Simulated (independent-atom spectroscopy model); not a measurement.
X-ray reflectivity of CaF₂ / GaN

Simulated: specular X-ray reflectivity by Parratt recursion with Névot-Croce roughness and Henke factors; no beam divergence or background; θ is the grazing angle of incidence, not 2θ. Photon energy 17479.3 eV; layers from the top.

| layer | density (g/cm³) | thickness (nm) | roughness of its top (nm) |
| --- | --- | --- | --- |
| CaF₂ | 2.93 | 2.57 | 0.33 |
| GaN | 6.15 | substrate | 0.21 |

(θ (°), log₁₀ R): (0.100, -0.02), (0.150, -0.10), (0.200, -1.39), (0.250, -2.15), (0.300, -2.82), (0.350, -3.58), (0.400, -4.83), (0.450, -4.79), (0.500, -4.21), (0.550, -4.01), (0.600, -3.94), (0.650, -3.95), (0.700, -4.00), (0.750, -4.08), (0.800, -4.20), (0.850, -4.34), (0.900, -4.52), (0.950, -4.73), (1.000, -4.98), (1.050, -5.29), (1.100, -5.68), (1.150, -6.17), (1.200, -6.53), (1.250, -6.32), (1.300, -6.06), (1.350, -5.91), (1.400, -5.83), (1.450, -5.81), (1.500, -5.82), (1.550, -5.88), (1.600, -5.97), (1.650, -6.08), (1.700, -6.22), (1.750, -6.39), (1.800, -6.59), (1.850, -6.80), (1.900, -7.01), (1.950, -7.18), (2.000, -7.26), (2.050, -7.27), (2.100, -7.25), (2.150, -7.23), (2.200, -7.23), (2.250, -7.25), (2.300, -7.30), (2.350, -7.37), (2.400, -7.45), (2.450, -7.56), (2.500, -7.67), (2.550, -7.80)

The reflectivity stays below one half from 0.2° on. Away from its ends the grid shows 3 minima deeper than 0.02 in log₁₀ R, and log₁₀ R is -7.8 at 2.55°.
